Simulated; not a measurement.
TiPbO$_{3}$:
```yaml
crystal:
  lattice:
    - [3.80753, 0.00000, 0.00000]
    - [0.00000, 3.80753, 0.00000]
    - [0.00000, 0.00000, 4.68930]
  atoms:
    - { symbol: Ti, position: [0.50000, 0.50000, 0.59782] }
    - { symbol: Pb, position: [0.00000, 0.00000, 0.15631] }
    - { symbol: O, position: [0.00000, 0.50000, 0.48626] }
    - { symbol: O, position: [0.50000, 0.00000, 0.48626] }
    - { symbol: O, position: [0.50000, 0.50000, 0.96354] }
```

Relaxed with HSE06. Special points in fractions of this cell's reciprocal vectors: Γ (0.000, 0.000, 0.000); X (0.000, 0.500, 0.000); M (0.500, 0.500, 0.000); Z (0.000, 0.000, 0.500); R (0.000, 0.500, 0.500); A (0.500, 0.500, 0.500).

Task: List the band energies nearest the valence-band maximum at these points for plane-wave PAW HSE06.

Result: In eV from the valence-band maximum; about four levels below and three above (degenerate sets whole), none deeper than 8.9 eV; points with the same levels are listed once.

```csv
k,below,above
Γ,-2.93 -2.81 -1.73 -1.73,3.23 5.19 5.19
X,-3.15 -2.84 -2.84 0.00,3.97 4.63 4.80
M,-3.48 -3.48 -3.14 -2.36 -0.87,4.08 4.34 4.66 4.66
Z,-2.85 -1.78 -1.78 -1.44,3.22 3.72 5.47 5.47
R,-3.09 -2.58 -1.93 -0.95,4.41 4.84 5.30
A,-3.70 -1.74 -1.74 -0.88,4.27 4.27 5.20
```

Space group P4mm. Its axis ratio c/a = 1.23 departs by over 6 % from that of the usual cell of this phase: another minimum, or an error of the functional. The cell was relaxed with HSE06 under the symmetry of its start; its stability against distortions is not shown here. No spin polarisation was allowed. The hybrid was solved on a coarse mesh, the path and, where they were found, the r²SCAN edge points; its band edges are the extreme levels among these. Scalar-relativistic: spin–orbit coupling is off unless named, which matters more the heavier the elements.

Potentials: the earlier of the program's two PAW sets.
